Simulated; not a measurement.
Consider the following.

Co:
```cif
data_Co4
_chemical_formula_sum 'Co4'
_space_group_name_H-M_alt 'P 1'
_space_group_IT_number 1
_cell_length_a 2.47225
_cell_length_b 2.47225
_cell_length_c 8.07281
_cell_angle_alpha 90.000
_cell_angle_beta 90.000
_cell_angle_gamma 120.000
loop_
_space_group_symop_operation_xyz
  'x, y, z'
loop_
_atom_site_label
_atom_site_type_symbol
_atom_site_fract_x
_atom_site_fract_y
_atom_site_fract_z
_atom_site_occupancy
Co1 Co 0.00000 0.00000 0.00000 1
Co2 Co 0.00000 0.00000 0.50000 1
Co3 Co 0.33333 0.66667 0.25000 1
Co4 Co 0.66667 0.33333 0.75000 1
```
The run is spin-polarised.

This is the r²SCAN-relaxed structure.

**Question.** All from r²SCAN in a plane-wave PAW code, unless another level is named. Predict the magnetic order.

**Answer.** ferromagnetic.

Space group P6_3/mmc (dhcp (α-La type)). The first step of the workflow began from a Materials Project structure, measured or hypothetical. Its sites differ from those of the usual phase in this space group: another stacking or structure type. The cell was relaxed with r²SCAN under the symmetry of its start; its stability against distortions is not shown here. Magnetic state: ferromagnetic, chosen from 5 collinear starts compared on coarse meshes (ties went to the first, and starts can fall back to one state), not a proven ground state. Other orbital occupations within this spin state were not tried. For itinerant 3d metals, meta-GGAs of the SCAN family and hybrids are commonly reported to give too large moments.

Potentials: the earlier of the program's two PAW sets. The files were generated under PBE; for other functionals the program regenerates the frozen cores, and for LDA and PBEsol the local potential too.
